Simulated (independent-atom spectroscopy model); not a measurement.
# ZrNb₂Pd₉: electron backscattering and penetration

Material: ZrNb₂Pd₉, density 10.662 g/cm³ (from a DFT-relaxed cell). Monte Carlo simulation with 6000 electron tracks, free-atom Dirac elastic cross sections and the Joy-Luo stopping power; no straggling, secondaries or channelling.

Input settings:

```yaml
task: "sem"
elements: ["Zr", "Nb", "Pd"]
counts: [1, 2, 9]
density: 10.662   # g/cm^3
beam_energy: [10, 15, 25]   # keV
tilt: 0   # deg
```

Beam tilt 0° from the normal.

```
beam (keV)  backscatter coefficient  mean exit energy / beam energy  depth holding 99 % of tracks (nm)  median deposition depth (nm)  radius holding 90 % of exits (nm)
        10                     0.36                            0.72                                290                            86                                150
        15                     0.38                            0.73                                550                           170                                290
        25                     0.39                            0.72                               1300                           370                                690
```

Run: 1.5 s of CPU time on 1 thread of Intel(R) Xeon(R) Processor @ 2.60GHz (shared host), peak memory 0.87 GiB.
